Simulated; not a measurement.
# Vacancy hop by nudged elastic band: ZrSiRu

The command:

```bash
dft run input.yaml --threads 4 --pin off --max-ram 8192MiB --backend cpu --events-out ev --progress --plain --runs-dir out
```

The input file (plane waves):

```yaml
crystal:
  lattice:
    - [6.71424568, -1.5e-07, 0.0]
    - [-3.35712297, 5.81470726, 0.0]
    - [0.0, 0.0, 7.37685054]
  atoms:
    - { symbol: Ru, position: [0.2506767, 0.00161239, -0.00409974] }
    - { symbol: Ru, position: [0.74943373, 0.75153257, 0.00085136] }
    - { symbol: Ru, position: [0.00499414, 0.24993799, -0.00250596] }
    - { symbol: Zr, position: [0.58236853, 0.00237727, 0.25047622] }
    - { symbol: Zr, position: [0.41533927, 0.41326397, 0.25146305] }
    - { symbol: Zr, position: [-0.00356567, 0.57764637, 0.25374236] }
    - { symbol: Si, position: [-0.00382208, -0.00129395, 0.25116809] }
    - { symbol: Si, position: [0.33645634, 0.67083829, -0.00182614] }
    - { symbol: Si, position: [0.66834637, 0.33294045, 0.00232519] }
    - { symbol: Ru, position: [0.75179776, 0.75187862, 0.5014136] }
    - { symbol: Ru, position: [0.00238503, 0.2464776, 0.50228012] }
    - { symbol: Zr, position: [0.57543479, 0.00104465, 0.75644473] }
    - { symbol: Zr, position: [0.42624418, 0.41843054, 0.74877516] }
    - { symbol: Zr, position: [-0.00178765, 0.57864635, 0.74621624] }
    - { symbol: Si, position: [0.00171284, -0.00156172, 0.74902935] }
    - { symbol: Si, position: [0.32938746, 0.67111093, 0.50023891] }
    - { symbol: Si, position: [0.66680077, 0.33830817, 0.50041612] }
kpoints:
  mp_grid: { grid: [3, 3, 2] }
magnetization:
  spin_polarized: false
scf:
  occupations: { method: gaussian, width: 0.1 }
hamiltonian:
  pseudopotentials: { kind: paw }
  xc: pbesol
basis:
  ecutwfc: 420
neb:
  images: 3
  relax_end_points: true
  climbing: true
  f_tol: 0.05
  max_iterations: 40
  order_check: false
  final_atoms:
    - { symbol: Ru, position: [0.2506767, 0.00161239, -0.00409974] }
    - { symbol: Ru, position: [0.74943373, 0.75153257, 0.00085136] }
    - { symbol: Ru, position: [0.00499414, 0.24993799, -0.00250596] }
    - { symbol: Zr, position: [0.58236853, 0.00237727, 0.25047622] }
    - { symbol: Zr, position: [0.41533927, 0.41326397, 0.25146305] }
    - { symbol: Zr, position: [-0.00356567, 0.57764637, 0.25374236] }
    - { symbol: Si, position: [-0.00382208, -0.00129395, 0.25116809] }
    - { symbol: Si, position: [0.33645634, 0.67083829, -0.00182614] }
    - { symbol: Si, position: [0.66834637, 0.33294045, 0.00232519] }
    - { symbol: Ru, position: [0.75179776, 0.75187862, 0.5014136] }
    - { symbol: Ru, position: [0.24876594, -0.00022004, 0.49891895] }
    - { symbol: Zr, position: [0.57543479, 0.00104465, 0.75644473] }
    - { symbol: Zr, position: [0.42624418, 0.41843054, 0.74877516] }
    - { symbol: Zr, position: [-0.00178765, 0.57864635, 0.74621624] }
    - { symbol: Si, position: [0.00171284, -0.00156172, 0.74902935] }
    - { symbol: Si, position: [0.32938746, 0.67111093, 0.50023891] }
    - { symbol: Si, position: [0.66680077, 0.33830817, 0.50041612] }
```

Origin of the cell: a database entry, scaled a little.

The cell is 1×1×2 cells of ZrSiRu with one Ru taken out; atom 11 (Ru) hops into the empty site, 2.87 Å away before the end points are relaxed. All atoms were shaken by about 0.02 Å first.

Output (shortened):

```
SCF iter   1: F=—  HF=-57598.041697 eV  Δρ=8.26e-3  dr2=2.95e-1
SCF iter   2: F=—  HF=-57598.008980 eV  Δρ=4.17e-3  dr2=9.79e-2
SCF iter   3: F=—  HF=-57597.991962 eV  Δρ=8.51e-4  dr2=7.88e-3
[… 3 lines left out …]
SCF iter   7: F=—  HF=-57597.989724 eV  Δρ=1.41e-5  dr2=9.92e-7
SCF iter   8: F=—  HF=-57597.989724 eV  Δρ=4.27e-6  dr2=1.03e-7
SCF iter   9: F=-57597.989724 eV  HF=-57597.989724 eV  Δρ=9.05e-7  dr2=2.78e-9
NEB iter   1: max|band force component| = 7.983e0 eV/Å  barrier→ = 5.2894 eV  barrier← = 5.2894 eV  Δτ_max = 0.1979 Å  (52 SCF iters)
NEB iter   2: max|band force component| = 5.001e0 eV/Å  barrier→ = 3.6714 eV  barrier← = 3.6714 eV  Δτ_max = 0.1336 Å  (26 SCF iters)
NEB iter   3: max|band force component| = 1.586e0 eV/Å  barrier→ = 2.5015 eV  barrier← = 2.5015 eV  Δτ_max = 0.0853 Å  (24 SCF iters)
NEB iter   4: max|band force component| = 4.160e-1 eV/Å  barrier→ = 2.2151 eV  barrier← = 2.2151 eV  CI = image 2  Δτ_max = 0.0913 Å  (22 SCF iters)
NEB iter   5: max|band force component| = 2.263e-1 eV/Å  barrier→ = 2.1804 eV  barrier← = 2.1804 eV  CI = image 2  Δτ_max = 0.0443 Å  (21 SCF iters)
NEB iter   6: max|band force component| = 1.251e-1 eV/Å  barrier→ = 2.1506 eV  barrier← = 2.1506 eV  CI = image 2  Δτ_max = 0.0127 Å  (19 SCF iters)
NEB iter   7: max|band force component| = 4.529e-2 eV/Å  barrier→ = 2.1463 eV  barrier← = 2.1463 eV  CI = image 2  Δτ_max = 0.0000 Å  (18 SCF iters)
--- NEB band (5 images, 7 band iterations, 182 SCF iterations, 73 more in tests of the images' electronic states and relaxations of end points) ---
  forward barrier  = 2.146255 eV
  backward barrier = 2.146257 eV
  lagrangian_above_aufbau_ev (what the smearing adds, to first order; not taken off the barriers): saddle image -0.036526 eV, end points -0.024562 and -0.024573 eV
  climbing image's point = of an order that was not read
  energies are F+E_penalty+E_count in eV, relative to image 0
  image     s (Å)  Δ vs image 0  max|band force component| (eV/Å)
      0    0.0000      0.000000                                 —
      1    0.7989      1.278357                          1.745e-2
  *   2    1.5976      2.146255                          4.529e-2
      3    2.3966      1.277578                          1.862e-2
      4    3.1958     -0.000002                                 —
```

The converged band:

| image | path over all atoms (Å) | ΔF (eV) | Ru x | y | z (Å) |
| --- | --- | --- | --- | --- | --- |
| 0 | 0.00 | 0.000 | -0.83 | 1.42 | 3.69 |
| 1 | 0.80 | 1.278 | -0.12 | 1.32 | 3.69 |
| 2 | 1.60 | 2.146 | 0.62 | 1.08 | 3.69 |
| 3 | 2.40 | 1.278 | 1.20 | 0.56 | 3.69 |
| 4 | 3.20 | 0.000 | 1.64 | 0.00 | 3.69 |

Highest image (2), forces in eV/Å:

```xyz
17
Lattice="6.714 0.000 0.000 -3.357 5.815 0.000 0.000 0.000 7.377" Properties=species:S:1:pos:R:3:forces:R:3 pbc="T T T" image=2
Ru    1.652   -0.010   -0.002    0.026    0.001   -0.004
Ru    2.503    4.339    0.009    0.003    0.005    0.010
Ru   -0.837    1.427   -0.002   -0.013    0.024   -0.004
Zr    3.879   -0.020    1.948   -0.011   -0.015   -0.006
Zr    1.399    2.425    1.652   -0.011   -0.018   -0.025
Zr   -1.959    3.350    1.948   -0.006   -0.016   -0.006
Si   -0.044   -0.074    1.741   -0.009   -0.017    0.022
Si   -0.102    3.941    0.003    0.036    0.005    0.000
Si    3.461    1.883    0.003   -0.014    0.034    0.001
Ru    2.574    4.462    3.683   -0.001   -0.002   -0.010
Ru    0.622    1.081    3.694    0.026    0.045    0.001
Zr    3.877   -0.020    5.434   -0.007   -0.012    0.007
Zr    1.402    2.432    5.731   -0.002   -0.005    0.025
Zr   -1.958    3.349    5.434   -0.008   -0.013    0.007
Si   -0.051   -0.085    5.639   -0.021   -0.037   -0.020
Si    0.179    3.702    3.690    0.007    0.010    0.000
Si    3.114    2.007    3.691    0.005    0.011   -0.001
```

Barrier of this path: 2.15 eV forwards, 2.15 eV backwards, after 7 band iterations.

Caveats: no moments, though an odd count or open d shells may carry them; the k mesh is coarse if the cell is a metal; a small cell with a neutral vacancy and no spin, whose shape can make like sites unlike; the cell is held at a rescaled volume, and strain moves barriers; the hop was drawn among near neighbours and need not be the easiest path; few images and a loose tolerance, and neither the top nor the ends were tested for their order.

It ran for 2.7 min on 4 threads of Intel(R) Xeon(R) 6975P-C (Granite Rapids), on a shared host, peak memory 1.8 GiB, from the program's own first density.
